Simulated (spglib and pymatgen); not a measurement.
## Fe₃PdN: one structure

```
CELL_PARAMETERS angstrom
      3.85023     0.00000     0.00000
      0.00000     3.85023     0.00000
      0.00000     0.00000     3.85023
ATOMIC_POSITIONS crystal
  Fe 0.50000 0.00000 0.50000
  Fe 0.00000 0.50000 0.50000
  Fe 0.50000 0.50000 0.00000
  Pd 0.00000 0.00000 0.00000
  N  0.50000 0.50000 0.50000
```

Question: Compute the reciprocal basis b1, b2, b3 (a_i·b_j = 2π δ_ij).

Answer: rows in 1/Å:
```
1.6319  0.0000  0.0000
0.0000  1.6319  0.0000
0.0000  0.0000  1.6319
```

Zone volume 4.346 Å⁻³.

Question: How many irreducible k-points remain of a Γ-centred 12×12×12 mesh, with time reversal?

Answer: 84 of 1728.

Question: Give a standard band path and its points in this reciprocal basis.

Answer: One answer among several that fit: the path of Hinuma et al. (seekpath, lattice type cP2): Γ–X, X–M, M–Γ, Γ–R, R–X, R–M.

```json
[
 {"point": "Γ", "k1": "0.0000", "k2": "0.0000", "k3": "0.0000"},
 {"point": "X", "k1": "0.0000", "k2": "0.5000", "k3": "0.0000"},
 {"point": "M", "k1": "0.5000", "k2": "0.5000", "k3": "0.0000"},
 {"point": "R", "k1": "0.5000", "k2": "0.5000", "k3": "0.5000"}
]
```

Coordinates from mp-16334 of the Materials Project (computed, not measured). Worked out with spglib and pymatgen to 0.01 Å.
